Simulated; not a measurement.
LuIn₃ (Cu3Au type), relaxed and computed with several functionals (plane waves, PAW).

| functional | a (Å) | ΔH_f (eV/atom) | B₀ by P(V) fit (GPa) |
|---|---|---|---|
| PBEsol | 4.521 | -0.38 | 65.0 |
| r²SCAN | 4.561 | -0.43 | 64.1 |
| PBE | 4.611 | -0.32 | 55.4 |

Standing as an ambient phase not checked: LuIn3, Cu3Au type. All cells were relaxed under the symmetry of their starts (and spin orders); stability against distortions was not tested throughout. Spin–orbit coupling is left out wherever it is not named.

Potentials: the later of the program's two PAW sets.

The program is a plane-wave DFT code.

Formation energies count from the lowest solids of the elements computed at the same level, not from gases.
